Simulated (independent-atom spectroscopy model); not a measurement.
Calculated: specular X-ray reflectivity by Parratt recursion with Névot-Croce roughness and Henke factors; no beam divergence or background; θ is the grazing angle of incidence, not 2θ. Photon energy 8047.8 eV (λ = 1.5406 Å).

Q: A film of Sn lies on MgO (density 3.58 g/cm³, roughness 0.23 nm). What thickness, density and surface roughness give this curve?

```tsv
θ (°)	log₁₀ R
0.1	-0.03
0.15	-0.04
0.2	-0.07
0.25	-0.10
0.3	-0.18
0.35	-0.34
0.4	-0.67
0.45	-1.30
0.5	-1.89
0.55	-1.73
0.6	-1.71
0.65	-1.92
0.7	-2.33
0.75	-2.86
0.8	-2.79
0.85	-2.57
0.9	-2.55
0.95	-2.72
1	-3.09
1.05	-3.61
1.1	-3.55
1.15	-3.26
1.2	-3.17
1.25	-3.27
1.3	-3.56
1.35	-4.08
1.4	-4.31
1.45	-3.90
1.5	-3.71
1.55	-3.72
1.6	-3.92
1.65	-4.35
1.7	-4.98
1.75	-4.61
1.8	-4.25
1.85	-4.15
1.9	-4.25
1.95	-4.56
2	-5.22
2.05	-5.49
2.1	-4.86
2.15	-4.61
2.2	-4.60
2.25	-4.79
2.3	-5.25
2.35	-6.36
2.4	-5.63
2.45	-5.13
2.5	-4.99
2.55	-5.06
```

A: The curve was made with thickness 13.3 nm, density 7.16 g/cm³ and roughness 0.41 nm. In a fit the fringe spacing fixes the thickness, the fringe contrast, and the critical angle where the film's is the higher one, the density, and the decay at high angle the roughness. Three successive clear minima on this grid, from 1.7° to 2.35°, give λ/(2Δsin θ) ≈ 14 nm without a refraction correction.
